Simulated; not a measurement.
PbS (rock salt)

```xyz
2
Lattice="0.0000 3.0045 3.0045 3.0045 0.0000 3.0045 3.0045 3.0045 0.0000" Properties=species:S:1:pos:R:3 pbc="T T T"
Pb     0.0000     0.0000     0.0000
S      3.0045     3.0045     3.0045
```

The volume is varied about the relaxed value V₀ at fixed cell shape. Symmetry pins the atoms to their sites.

Computed with PBE (plane waves to 420 eV, PAW, scalar-relativistic). k mesh 10×10×10 (Γ-centred), Fermi-Dirac smearing 0.05 eV. The energy includes the smearing's −TS. PbS was relaxed with its symmetry unable to fall. Spin-orbit coupling is left out, though Pb is heavy. The relaxation of PbS began in Pnma and ended in this group. The zero of ΔE is the relaxed starting cell.

| V (Å³/atom) | ΔE (meV/atom) |
|---|---|
| 24.410 | 53.7 |
| 24.953 | 33.1 |
| 25.495 | 17.9 |
| 26.038 | 7.7 |
| 26.580 | 1.8 |
| 27.122 | 0.0 |
| 27.665 | 1.7 |
| 28.207 | 6.7 |
| 28.750 | 14.5 |
| 29.292 | 25.0 |
| 29.835 | 37.7 |

**Question.** What is the fitted pressure derivative B₀′?

**Answer.** 4.3.

**Question.** What bulk modulus B₀ follows from a third-order Birch-Murnaghan fit?

**Answer.** 52.7 GPa. Check by three points about V = 27.122 Å³/atom, step 0.542: d²E/dV² ≈ (1.8 − 2·0.0 + 1.7) meV / 0.542² = 0.0119 eV/Å⁶, and V·d²E/dV² × 160.2 = 51.7 GPa.

(A scan under strain: stresses follow from slopes of the energy per volume, elastic moduli from its curvatures.)
